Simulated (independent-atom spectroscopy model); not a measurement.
# Yb₃PrS₆: X-ray fluorescence

Material: Yb₃PrS₆, density 5.527 g/cm³ (from a DFT-relaxed cell). Calculated with the Sherman equation for a thick sample under monochromatic light: primary fluorescence only, ideal detector. Only a fixed set of main lines is modelled (Kα, Kβ; from Sc Lℓ, Lη, Lα, Lβ1-4,6,15, Lγ1-3; from Gd Mα and Mβ, which are rough), and Siegbahn partners within 80 eV are merged at their weighted mean. Lines under 1 keV or 0.3 % are left out.

Conditions: 59.54 keV photons, incidence 60°, take-off 40° from the surface.

| energy (keV) | assignment | relative intensity | depth (μm) |
| --- | --- | --- | --- |
| 5.031 | Pr Lα1,2 | 0.38 | 2.8 |
| 7.411 | Yb Lα1,2 | 0.89 | 5.4 |
| 8.313 | Yb Lβ4 | 0.31 | 7.2 |
| 8.402 | Yb Lβ1 | 0.80 | 7.4 |
| 8.537 | Yb Lβ3 | 0.45 | 7.7 |
| 35.550 | Pr Kα2 | 53.3 | 98 |
| 36.026 | Pr Kα1 | 100.0 | 100 |
| 40.653 | Pr Kβ3 | 12.9 | 130 |
| 40.748 | Pr Kβ1 | 25.1 | 130 |
| 41.767 | Pr Kβ2 | 8.7 | 130 |

The depth is the 1/e sampling depth of each line in this geometry.

No peak is listed for S: its lines are not excited, lie outside the range or fall under the cut.
